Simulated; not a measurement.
MgF2 (rutile)

```
MgF2
1.0
    4.55548     0.00000     0.00000
    0.00000     4.55548     0.00000
    0.00000     0.00000     3.01201
Mg F
2 4
Direct
  0.50000   0.50000   0.50000
  0.00000   0.00000   0.00000
  0.80298   0.19702   0.50000
  0.19702   0.80298   0.50000
  0.30298   0.30298   0.00000
  0.69702   0.69702   0.00000
```

These are LDA (plane waves to 420 eV, PAW, scalar-relativistic) values and carry that method's errors. Harmonic phonons by density-functional perturbation theory on a 6×6×8 k mesh, in cm⁻¹; i marks imaginary ones, q is in fractions of the reciprocal vectors of the cell shown, and the three acoustic modes at Γ are left out. The non-analytic (LO-TO) term is not included, so polar modes at Γ have their transverse values. MgF2 was relaxed with its symmetry unable to fall. The relaxation of MgF2 began in Pnnm and ended in this group.

Question: Does any mode at Γ, X = (0.5, 0.0, 0.0), M = (0.5, 0.5, 0.0), Z = (0.0, 0.0, 0.5) come out imaginary?

Answer: No imaginary mode at these points (lowest 75 cm⁻¹ at Γ); other wave vectors were not tested.

Question: List the wavenumbers at Γ, X = (0.5, 0.0, 0.0), M = (0.5, 0.5, 0.0), Z = (0.0, 0.0, 0.5), with degeneracies.

Answer: 
```
q                                                                                          wavenumbers (cm⁻¹)
-------------------  ----------------------------------------------------------------------------------------
Γ                                    75, 201, 236 (×2), 288, 304 (×2), 423, 425, 425 (×2), 447, 479 (×2), 525
X = (0.5, 0.0, 0.0)  135 (×2), 137 (×2), 218 (×2), 270 (×2), 308 (×2), 356 (×2), 435 (×2), 468 (×2), 593 (×2)
M = (0.5, 0.5, 0.0)  110 (×2), 145 (×2), 191 (×2), 218 (×2), 306 (×2), 435 (×2), 469 (×2), 499 (×2), 503 (×2)
Z = (0.0, 0.0, 0.5)  193 (×2), 207 (×2), 223 (×2), 251 (×2), 361 (×2), 403 (×2), 434 (×2), 456 (×2), 538 (×2)
```
